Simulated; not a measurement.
Values for one crystal, relaxed and computed with DFT-PBEsol with PAW potentials; other levels are named.

| Quantity | Value |
|---|---|
| Volume per atom | 30.26 Å³ |
| Electronic character | metallic (no gap) |
| Mechanical stability | unstable (C has a negative eigenvalue) |
| Elastic constants (relaxed ions, GPa) | C11 = 51.5, C12 = 62.3, C44 = 7.2 |
| Pressure derivative B′ | 4.6 |
| Density of states at the Fermi level | 0.71 states/eV per atom (mean over ±0.08 eV) |
| Gap with spin–orbit coupling | none (metallic) |

Problem. Which of these materials gives this?
A) Rh, fcc (Cu type)
B) Ir, fcc (Cu type)
C) Bi, fcc (Cu type)
D) Nb, nearly bcc (W type)

Solution. C, Bi, fcc (Cu type)

Space group Fm-3m (fcc (Cu type)). The start of the workflow was typed in or built on a structure type; neither database checked (COD, Materials Project) lists it. It is not the phase usual at ambient conditions (space group No. 166). The PBEsol relaxation kept the symmetry of its start. As this level gives no gap, shear constants depend on the k-mesh and smearing (Fermi–Dirac, 0.1 eV here). Scalar-relativistic: spin–orbit coupling is off unless named, which matters more the heavier the elements.

Potentials: the earlier of the program's two PAW sets. The files were generated under PBE; for other functionals the program regenerates the frozen cores, and for LDA and PBEsol the local potential too.
